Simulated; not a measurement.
**ScAu: 30 steps of 1.5 fs from 1200 K**

Theory: DFT, LDA, all-electron LAPW, scalar-relativistic.

Command: `dft run input.yaml --threads 2 --pin off --max-ram 4096MiB --backend cpu --events-out ev --progress --plain --runs-dir out` The run took 17 min on 2 threads of Intel(R) Xeon(R) 6975P-C (Granite Rapids) (shared host), peak memory 0.83 GiB.

```yaml
crystal:
  lattice:
    - [6.78094448, 0.0, 0.0]
    - [0.0, 3.39047224, 0.0]
    - [0.0, 0.0, 3.39047224]
  atoms:
    - { symbol: Sc, position: [0.25, 0.5, 0.5] }
    - { symbol: Sc, position: [0.75, 0.5, 0.5] }
    - { symbol: Au, position: [0.0, 0.0, 0.0] }
    - { symbol: Au, position: [0.5, 0.0, 0.0] }
kpoints:
  mp_grid: { grid: [3, 6, 6] }
scf:
  occupations: { method: fermi_dirac, width: 0.08 }
hamiltonian:
  xc: lda
  pseudopotentials: { kind: all_electron, lapw: { basis_error: 0.001 } }
output:
  forces: true
  stress: true
md:
  timestep: 1.5
  n_steps: 30
  ensemble: nve
  temperature: 1200
  initial_velocities: maxwell_boltzmann
  seed: 413644
```

No spin–orbit coupling, which matters for the heavy atoms here.

Structure from Materials Project entry mp-11256 (possibly hypothetical).

Each frame lists Cartesian positions (Å) and forces (eV/Å). Free energies count from the first step, -1075382.3976 eV.

Step 0 (t = 0.0 fs): E = 0.0 meV, T = 1200 K, conserved energy 0.0 meV

```
Sc    1.6952    1.6952    1.6952     0.000   0.000   0.000
Sc    5.0857    1.6952    1.6952     0.000   0.000   0.000
Au    0.0000    0.0000    0.0000     0.000   0.000   0.000
Au    3.3905    0.0000    0.0000     0.000   0.000   0.000
```

Step 1 (t = 1.5 fs): E = +0.7 meV, T = 1198 K, conserved energy 0.0 meV

```
Sc    1.6812    1.6912    1.6860     0.071   0.011   0.024
Sc    5.0871    1.6988    1.6929    -0.040  -0.010   0.004
Au    0.0024   -0.0019   -0.0012    -0.018   0.002  -0.011
Au    3.3909    0.0020    0.0039    -0.013  -0.003  -0.017
```

Step 2 (t = 3.0 fs): E = +2.9 meV, T = 1192 K, conserved energy 0.0 meV

```
Sc    1.6672    1.6873    1.6768     0.141   0.022   0.048
Sc    5.0885    1.7023    1.6905    -0.079  -0.020   0.009
Au    0.0049   -0.0038   -0.0024    -0.037   0.004  -0.023
Au    3.3913    0.0040    0.0077    -0.024  -0.006  -0.034
```

Step 3 (t = 4.5 fs): E = +6.6 meV, T = 1183 K, conserved energy 0.0 meV

```
Sc    1.6533    1.6833    1.6676     0.211   0.033   0.072
Sc    5.0898    1.7058    1.6881    -0.119  -0.030   0.013
Au    0.0073   -0.0057   -0.0036    -0.058   0.005  -0.036
Au    3.3918    0.0060    0.0116    -0.035  -0.008  -0.049
```

Step 4 (t = 6.0 fs): E = +11.6 meV, T = 1170 K, conserved energy 0.0 meV

```
Sc    1.6395    1.6793    1.6584     0.281   0.044   0.096
Sc    5.0911    1.7093    1.6857    -0.158  -0.040   0.018
Au    0.0098   -0.0075   -0.0048    -0.079   0.006  -0.050
Au    3.3922    0.0080    0.0154    -0.044  -0.010  -0.064
```

Step 5 (t = 7.5 fs): E = +18.0 meV, T = 1154 K, conserved energy 0.0 meV

```
Sc    1.6258    1.6754    1.6493     0.351   0.055   0.120
Sc    5.0923    1.7128    1.6834    -0.197  -0.050   0.022
Au    0.0122   -0.0094   -0.0060    -0.101   0.006  -0.064
Au    3.3926    0.0099    0.0192    -0.053  -0.011  -0.078
```

Step 6 (t = 9.0 fs): E = +25.8 meV, T = 1134 K, conserved energy 0.0 meV

```
Sc    1.6123    1.6715    1.6402     0.420   0.065   0.144
Sc    5.0934    1.7163    1.6810    -0.236  -0.059   0.027
Au    0.0146   -0.0113   -0.0073    -0.124   0.007  -0.080
Au    3.3930    0.0119    0.0231    -0.060  -0.013  -0.090
```

Step 7 (t = 10.5 fs): E = +34.7 meV, T = 1111 K, conserved energy 0.0 meV

```
Sc    1.5989    1.6676    1.6313     0.488   0.076   0.168
Sc    5.0944    1.7197    1.6787    -0.274  -0.068   0.031
Au    0.0170   -0.0132   -0.0085    -0.148   0.006  -0.097
Au    3.3934    0.0139    0.0269    -0.067  -0.014  -0.103
```

Step 8 (t = 12.0 fs): E = +44.7 meV, T = 1085 K, conserved energy 0.0 meV

```
Sc    1.5859    1.6638    1.6223     0.556   0.086   0.193
Sc    5.0953    1.7231    1.6763    -0.311  -0.077   0.035
Au    0.0194   -0.0151   -0.0097    -0.173   0.005  -0.114
Au    3.3939    0.0159    0.0307    -0.072  -0.014  -0.114
```

Step 9 (t = 13.5 fs): E = +55.9 meV, T = 1056 K, conserved energy 0.0 meV

```
Sc    1.5730    1.6600    1.6135     0.623   0.097   0.218
Sc    5.0960    1.7265    1.6740    -0.348  -0.086   0.040
Au    0.0218   -0.0169   -0.0110    -0.198   0.004  -0.133
Au    3.3942    0.0179    0.0345    -0.077  -0.015  -0.125
```

Step 10 (t = 15.0 fs): E = +67.9 meV, T = 1025 K, conserved energy 0.0 meV

```
Sc    1.5605    1.6562    1.6048     0.689   0.107   0.243
Sc    5.0965    1.7298    1.6717    -0.383  -0.095   0.045
Au    0.0241   -0.0188   -0.0123    -0.225   0.003  -0.153
Au    3.3946    0.0198    0.0382    -0.082  -0.015  -0.135
```

Step 11 (t = 16.5 fs): E = +80.8 meV, T = 992 K, conserved energy 0.0 meV

```
Sc    1.5483    1.6525    1.5962     0.755   0.118   0.269
Sc    5.0969    1.7330    1.6695    -0.417  -0.103   0.049
Au    0.0264   -0.0207   -0.0135    -0.252   0.001  -0.173
Au    3.3950    0.0218    0.0420    -0.086  -0.016  -0.145
```

Step 12 (t = 18.0 fs): E = +94.5 meV, T = 957 K, conserved energy +0.1 meV

```
Sc    1.5365    1.6489    1.5878     0.818   0.128   0.295
Sc    5.0970    1.7363    1.6672    -0.450  -0.111   0.054
Au    0.0287   -0.0226   -0.0148    -0.279  -0.002  -0.195
Au    3.3954    0.0238    0.0458    -0.089  -0.016  -0.154
```

Step 13 (t = 19.5 fs): E = +108.9 meV, T = 920 K, conserved energy +0.1 meV

```
Sc    1.5251    1.6453    1.5794     0.880   0.139   0.321
Sc    5.0970    1.7394    1.6650    -0.480  -0.118   0.059
Au    0.0310   -0.0245   -0.0162    -0.308  -0.005  -0.217
Au    3.3957    0.0258    0.0495    -0.092  -0.016  -0.163
```

Step 14 (t = 21.0 fs): E = +123.6 meV, T = 882 K, conserved energy +0.1 meV

```
Sc    1.5141    1.6418    1.5713     0.940   0.149   0.348
Sc    5.0967    1.7426    1.6628    -0.509  -0.125   0.064
Au    0.0332   -0.0263   -0.0175    -0.336  -0.008  -0.240
Au    3.3961    0.0277    0.0532    -0.095  -0.016  -0.172
```

Step 15 (t = 22.5 fs): E = +138.6 meV, T = 844 K, conserved energy +0.1 meV

```
Sc    1.5036    1.6383    1.5633     0.998   0.159   0.374
Sc    5.0961    1.7456    1.6607    -0.535  -0.132   0.069
Au    0.0354   -0.0282   -0.0189    -0.365  -0.012  -0.264
Au    3.3964    0.0297    0.0569    -0.097  -0.015  -0.180
```

Step 16 (t = 24.0 fs): E = +153.7 meV, T = 804 K, conserved energy +0.1 meV

```
Sc    1.4935    1.6350    1.5555     1.053   0.170   0.401
Sc    5.0953    1.7486    1.6586    -0.559  -0.139   0.074
Au    0.0376   -0.0301   -0.0203    -0.394  -0.016  -0.288
Au    3.3967    0.0317    0.0606    -0.099  -0.015  -0.188
```

Step 17 (t = 25.5 fs): E = +168.9 meV, T = 765 K, conserved energy +0.1 meV

```
Sc    1.4840    1.6317    1.5478     1.105   0.180   0.428
Sc    5.0943    1.7515    1.6565    -0.580  -0.145   0.080
Au    0.0397   -0.0320   -0.0217    -0.423  -0.020  -0.312
Au    3.3971    0.0336    0.0642    -0.101  -0.015  -0.196
```

Step 18 (t = 27.0 fs): E = +183.9 meV, T = 727 K, conserved energy +0.1 meV

```
Sc    1.4750    1.6285    1.5404     1.154   0.190   0.455
Sc    5.0929    1.7544    1.6544    -0.599  -0.151   0.085
Au    0.0417   -0.0339   -0.0232    -0.452  -0.024  -0.337
Au    3.3974    0.0356    0.0679    -0.103  -0.015  -0.204
```

Step 19 (t = 28.5 fs): E = +198.6 meV, T = 689 K, conserved energy +0.1 meV

```
Sc    1.4665    1.6254    1.5332     1.199   0.200   0.482
Sc    5.0913    1.7571    1.6524    -0.613  -0.156   0.091
Au    0.0437   -0.0358   -0.0247    -0.480  -0.029  -0.362
Au    3.3977    0.0376    0.0715    -0.105  -0.014  -0.211
```

Step 20 (t = 30.0 fs): E = +212.9 meV, T = 652 K, conserved energy +0.1 meV

```
Sc    1.4586    1.6224    1.5263     1.241   0.209   0.509
Sc    5.0894    1.7598    1.6504    -0.625  -0.162   0.097
Au    0.0457   -0.0376   -0.0263    -0.509  -0.034  -0.386
Au    3.3979    0.0395    0.0751    -0.107  -0.014  -0.219
```

Step 21 (t = 31.5 fs): E = +226.6 meV, T = 617 K, conserved energy +0.1 meV

```
Sc    1.4513    1.6195    1.5195     1.278   0.219   0.534
Sc    5.0871    1.7625    1.6485    -0.633  -0.166   0.103
Au    0.0476   -0.0395   -0.0279    -0.536  -0.038  -0.410
Au    3.3982    0.0415    0.0786    -0.109  -0.014  -0.227
```

Step 22 (t = 33.0 fs): E = +239.6 meV, T = 583 K, conserved energy +0.1 meV

```
Sc    1.4447    1.6167    1.5131     1.312   0.228   0.560
Sc    5.0846    1.7650    1.6467    -0.637  -0.171   0.109
Au    0.0494   -0.0414   -0.0295    -0.563  -0.043  -0.433
Au    3.3985    0.0434    0.0822    -0.112  -0.014  -0.235
```

Step 23 (t = 34.5 fs): E = +251.6 meV, T = 552 K, conserved energy +0.2 meV

```
Sc    1.4386    1.6140    1.5069     1.340   0.237   0.584
Sc    5.0817    1.7675    1.6448    -0.638  -0.175   0.115
Au    0.0512   -0.0433   -0.0312    -0.588  -0.048  -0.456
Au    3.3987    0.0454    0.0857    -0.114  -0.014  -0.244
```

Step 24 (t = 36.0 fs): E = +262.7 meV, T = 524 K, conserved energy +0.2 meV

```
Sc    1.4333    1.6114    1.5010     1.364   0.245   0.608
Sc    5.0786    1.7699    1.6431    -0.635  -0.179   0.121
Au    0.0529   -0.0453   -0.0329    -0.613  -0.052  -0.477
Au    3.3989    0.0474    0.0892    -0.116  -0.014  -0.252
```

Step 25 (t = 37.5 fs): E = +272.7 meV, T = 498 K, conserved energy +0.2 meV

```
Sc    1.4285    1.6090    1.4954     1.382   0.254   0.630
Sc    5.0751    1.7721    1.6414    -0.628  -0.183   0.128
Au    0.0546   -0.0472   -0.0347    -0.636  -0.057  -0.497
Au    3.3992    0.0493    0.0926    -0.119  -0.015  -0.261
```

Step 26 (t = 39.0 fs): E = +281.6 meV, T = 475 K, conserved energy +0.2 meV

```
Sc    1.4245    1.6066    1.4901     1.396   0.261   0.651
Sc    5.0714    1.7744    1.6397    -0.617  -0.186   0.135
Au    0.0562   -0.0491   -0.0365    -0.658  -0.060  -0.515
Au    3.3994    0.0513    0.0960    -0.122  -0.015  -0.271
```

Step 27 (t = 40.5 fs):

```
Sc    1.4211    1.6044    1.4851
Sc    5.0673    1.7765    1.6382
Au    0.0577   -0.0510   -0.0384
Au    3.3996    0.0532    0.0994
```

Step 28 (t = 42.0 fs): E = +295.6 meV, T = 439 K, conserved energy +0.2 meV

```
Sc    1.4184    1.6023    1.4804     1.407   0.275   0.689
Sc    5.0629    1.7785    1.6367    -0.583  -0.191   0.149
Au    0.0591   -0.0530   -0.0404    -0.696  -0.067  -0.546
Au    3.3997    0.0552    0.1028    -0.128  -0.017  -0.291
```

Step 29 (t = 43.5 fs): E = +300.7 meV, T = 426 K, conserved energy +0.2 meV

```
Sc    1.4164    1.6004    1.4761     1.405   0.281   0.705
Sc    5.0583    1.7804    1.6352    -0.561  -0.194   0.156
Au    0.0605   -0.0549   -0.0424    -0.712  -0.069  -0.559
Au    3.3999    0.0571    0.1061    -0.131  -0.018  -0.302
```

Step 30 (t = 45.0 fs): E = +304.5 meV, T = 416 K, conserved energy +0.2 meV

```
Sc    1.4150    1.5986    1.4721     1.397   0.286   0.719
Sc    5.0534    1.7823    1.6339    -0.535  -0.196   0.163
Au    0.0617   -0.0568   -0.0445    -0.727  -0.071  -0.569
Au    3.4001    0.0590    0.1094    -0.135  -0.020  -0.313
```

Q: Give the energy and forces of step 27.

A: E = +289.2 meV, T = 455 K, conserved energy +0.2 meV
```
Sc    1.4211    1.6044    1.4851     1.404   0.268   0.671
Sc    5.0673    1.7765    1.6382    -0.602  -0.189   0.142
Au    0.0577   -0.0510   -0.0384    -0.678  -0.064  -0.532
Au    3.3996    0.0532    0.0994    -0.125  -0.016  -0.281
```

Q: What is the mean temperature over the last 16 frames?

A: 592 K; so short a run of so small a cell isn't equilibrated.
